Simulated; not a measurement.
**Calculated 115In NMR of the central transition for InSe at a changed volume**

Cell: a structure deposited in the COD, relaxed with PBE at fixed cell and then changed (volume scaled by 1.06, ions relaxed).

Space group P6_3/mmc (No. 194); a = 4.1294, c = 17.2620 Å, γ = 120.00°.

```
site  Wyckoff  site symmetry       x       y       z
  In       4f            3m.  0.3333  0.6667  0.1683
  Se       4f            3m.  0.3333  0.6667  0.5963
```

One atom of each set is listed.

Computed with an electronic-structure code: DFT, PBE, plane waves and PAW, scalar-relativistic, 420 eV cutoff, Γ-centred 13×13×3 k-points, Fermi–Dirac smearing 0.05 eV.

115In has I = 9/2 and Q = 772.0 mb (Pyykkö 2018); at 35.2 T its Larmor frequency is ν₀ = 330.4 MHz (from the bare nuclear moment; shielding lowers the observed one by a per cent or two). Only the quadrupole interaction is simulated: positions count from each site's isotropic chemical shift, and shift anisotropy, dipolar and J coupling are left out.

(1) Simulate the second-order pattern (static powder, Gaussian broadening 20 kHz) of site In (3 Se at 2.69 Å; also 1 In at 2.82 Å).

Results:

(1) The calculation gives C_Q = -190 MHz and η = 0.00, so ν_Q = 7.94 MHz and the centre of gravity lies at -462 ppm (-153 kHz).

(offset (kHz), height): (-557.5, 0), (-528.7, 12), (-499.9, 100), (-471.1, 60), (-442.3, 44), (-413.5, 37), (-384.7, 33), (-355.9, 30), (-327.2, 28), (-298.4, 27), (-269.6, 25), (-240.8, 24), (-212.0, 24), (-183.2, 23), (-154.4, 23), (-125.6, 23), (-96.8, 22), (-68.0, 22), (-39.2, 22), (-10.4, 22), (18.4, 17), (47.2, 18), (76.0, 19), (104.7, 20), (133.5, 21), (162.3, 23), (191.1, 26), (219.9, 31), (248.7, 42), (277.5, 71), (306.3, 8), (335.1, 0)

An axis of threefold or higher order runs through In, so V_zz lies along it and η is zero.

Without spin–orbit coupling (the program notes it for In) the gradients can shift by some per cent, and by up to a factor of two, as the program warns. With a gap of 0.19 eV under a smearing of 0.05 eV the band edges are partly filled, so small gradients can hang on the smearing and the k-mesh.

Time and hardware: the run behind this (8 atoms in its input) took 74 s (wall time) on one thread of Intel Xeon 6975P-C (Granite Rapids), with a peak memory of 0.95 GiB. Launch command: `dft run input.yaml --threads 1 --pin off --max-ram 3072MiB --backend cpu --events-out ev --progress --plain --runs-dir out`. The host was shared, so the time is rough. The program was a development build.
